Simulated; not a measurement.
## Notes on AlCo$_{2}$Re$_{2}$C

```xyz
6
Lattice="-1.8098 2.6874 3.8651 3.6196 0.0000 0.0000 1.8098 2.6874 -3.8651" Properties=species:S:1:pos:R:3 pbc="T T T"
Re    3.6196    2.6874   -2.3946
Re    0.0000    2.6874    2.3946
Co    0.0000    1.5695    0.0000
Co    0.0000    3.8054    0.0000
Al    1.8098    2.6874    0.0000
C     0.0000    0.0000    0.0000
```

Level: PBE, no spin polarisation; 420 eV; 8×8×8 Γ-centred mesh; methfessel-paxton occupations (width 0.016 eV); the program, fixed geometry.

- Formation energy: 0.87 eV an atom against the elements' usual phases (free molecules for gases, crystals otherwise, with no correction for O₂ or N₂), so at this geometry it isn't bound against them. Relaxing would lower it.
- Contacts: Co–C at 1.57 Å: least valence density 1.79 e/Å³ and ELF 0.59 there. Re–C at 2.33 Å: least valence density 0.50 e/Å³ and ELF 0.31 there. Re–Co at 2.64 Å: least valence density 0.40 e/Å³ and ELF 0.40 there. Al–Co at 2.13 Å is left out, since its least density falls inside a PAW sphere. Both are smooth PAW fields, read partly inside the augmentation spheres.
- Electronic structure: It is a metal, with about 5.2 states/eV a cell as the mean within 0.25 eV of the Fermi level, mostly Re d (59 %) and Co d (33 %).
- Stress: The pressure is 10.2 GPa (compression positive), so with the atoms held at these fractions the cell would first expand; the forces are large, so a full relaxation may end otherwise. The principal stresses -28.3, 8.1, 50.9 GPa differ, so its shape would change too.
- Forces: The largest is on Co3 (and as large on other atoms): 1.31 eV/Å, components (0.00, 1.31, 0.00). It makes 180° with the line to a nearest neighbour, C6 at 1.57 Å, pointing away from it.

Origin: a known structure type with other elements, at an estimated volume, so it need not be a known compound. Caveats: no spin polarisation, so a magnetic state may lie lower.

Run time: the run behind this (6 atoms in its input) took 94 s of wall time on one thread (processor not recorded). The program was a development build.
